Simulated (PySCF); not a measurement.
A molecule has these computed properties, at geometries that are not energy minima:

mean static polarisability (PBE/def2-TZVPD, PySCF; gas phase, geometry r2SCAN-D4/def2-SVP): 60.9 bohr³
mean static polarisability (PBE0/def2-TZVPD, PySCF; gas phase, geometry r2SCAN-D4/def2-SVP): 57.9 bohr³
dipole moment (PBE0/def2-TZVPD, PySCF; gas phase, geometry r2SCAN-D4/def2-SVP): 1.25 D
dipole moment (r2SCAN/def2-TZVPD, PySCF; gas phase, geometry PBE-D3(BJ)/def2-SVP): 1.25 D
dipole moment (PBE/def2-TZVPD, PySCF; gas phase, geometry r2SCAN-D4/def2-SVP): 1.17 D
mean static polarisability (r2SCAN/def2-TZVPD, PySCF; gas phase, geometry PBE-D3(BJ)/def2-SVP): 59.2 bohr³

Task: Which substance is it?
A) ClMoO2+ (SMILES [O]=[Mo+](=[O])[Cl])
B) BeClF (SMILES [F][Be][Cl])
C) InO (SMILES [O]=[In], multiplicity 2)
D) ClMoO2 (SMILES [O]=[Mo](=[O])[Cl], multiplicity 2)

Result: D, ClMoO2 (SMILES [O]=[Mo](=[O])[Cl], multiplicity 2), here in a planar C2v geometry that is not a minimum, so the relaxed molecule's values can differ. The other candidates differ: ClMoO2+ (SMILES [O]=[Mo+](=[O])[Cl]) has mean static polarisability 49.3 bohr³ (PBE/def2-TZVPD, PySCF; gas phase, geometry PBE-D3(BJ)/def2-SVP) and mean static polarisability 48.3 bohr³ (r2SCAN/def2-TZVPD, PySCF); BeClF (SMILES [F][Be][Cl]) has dipole moment 0.22 D (PBE/def2-TZVPD, PySCF; gas phase, geometry PBE-D3(BJ)/def2-TZVP) and mean static polarisability 29.2 bohr³ (PBE/def2-TZVPD, PySCF; gas phase, geometry PBE-D3(BJ)/def2-TZVP); InO (SMILES [O]=[In], multiplicity 2) has dipole moment 4.25 D (PBE/def2-TZVPD, PySCF; gas phase, geometry PBE0-D3(BJ)/def2-TZVP) and dipole moment 4.14 D (r2SCAN/def2-TZVPD, PySCF; gas phase, geometry PBE0-D3(BJ)/def2-TZVP).
